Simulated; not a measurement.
Relaxed TiPbO₃ (tetragonal-perovskite type, space group P4mm):

```
CELL_PARAMETERS angstrom
      3.83823     0.00000     0.00000
      0.00000     3.83823     0.00000
      0.00000     0.00000     4.78543
ATOMIC_POSITIONS crystal
  Ti 0.50000 0.50000 0.48123
  Pb 0.00000 0.00000 0.04021
  O  0.50000 0.50000 0.84479
  O  0.50000 0.00000 0.36989
  O  0.00000 0.50000 0.36989
```

All values below come from PBE (plane waves to 420 eV, PAW, scalar-relativistic). k mesh 7×7×6 (Γ-centred), Fermi-Dirac smearing 0.05 eV. Spin-orbit coupling is left out, though Pb is heavy. The PAW data are the program's earlier set. TiPbO3 is run without spin polarisation. TiPbO3 was relaxed with its symmetry unable to fall.

One atom of the cell was then moved (with its periodic images), all else fixed, and the forces (eV/Å) came out as:

```json
[
 {"atom": "Ti1", "Fx": "-0.011", "Fy": "0.000", "Fz": "-0.005"},
 {"atom": "Pb2", "Fx": "0.065", "Fy": "0.000", "Fz": "-0.058"},
 {"atom": "O3", "Fx": "0.049", "Fy": "0.000", "Fz": "-0.014"},
 {"atom": "O4", "Fx": "-0.735", "Fy": "0.000", "Fz": "0.078"},
 {"atom": "O5", "Fx": "0.632", "Fy": "0.000", "Fz": "0.000"}
]
```

### Question
Which atom was moved, and by which vector (Å)?

### Answer
O4, by (0.12, 0.00, 0.00), 0.12 Å in all.

(For displaced atoms, the force is minus the slope of the energy, and its curvature is a force constant, which sets phonon frequencies.)
